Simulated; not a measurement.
YbZn:
```
YbZn
1.0
    3.54404     0.00000     0.00000
    0.00000     3.54404     0.00000
    0.00000     0.00000     3.54404
Zn Yb
1 1
Direct
  0.50000   0.50000   0.50000
  0.00000   0.00000   0.00000
```

Relaxed with r²SCAN. Special points in fractions of this cell's reciprocal vectors: Γ (0.000, 0.000, 0.000); X (0.000, 0.500, 0.000); M (0.500, 0.500, 0.000); R (0.500, 0.500, 0.500).

### Question
List the band energies nearest the Fermi level at these points for the unnamed program at the r²SCAN level (PAW).

### Answer
In eV from the Fermi level; about four levels below and three above (degenerate sets whole), none deeper than 8.9 eV; points with the same levels are listed once.

| k | below | above |
|---|---|---|
| Γ | -0.40 -0.39 -0.39 -0.39 | 1.23 1.23 5.28 5.28 5.28 |
| X | -0.38 -0.38 -0.32 -0.32 | 1.94 2.64 2.64 |
| M | -0.43 -0.43 -0.34 -0.31 | 0.12 0.12 0.92 |
| R | -0.42 -0.42 -0.42 -0.32 -0.32 -0.32 | 0.54 5.90 5.90 5.90 |

Space group Pm-3m (CsCl type). The workflow started from an entry of the Crystallography Open Database (COD). Whether it is the stable phase at ambient conditions was not checked. The cell was relaxed with r²SCAN under the symmetry of its start; whether a distortion lowers the energy is not shown. The workflow began spin-polarised and lost its moments. The cell computed holds one magnetic atom, so no antiferromagnetic order was within reach. The 4f shell is in the valence. No Hubbard U is applied. Spin–orbit coupling is left out wherever it is not named.

Potentials: the later of the program's two PAW sets.
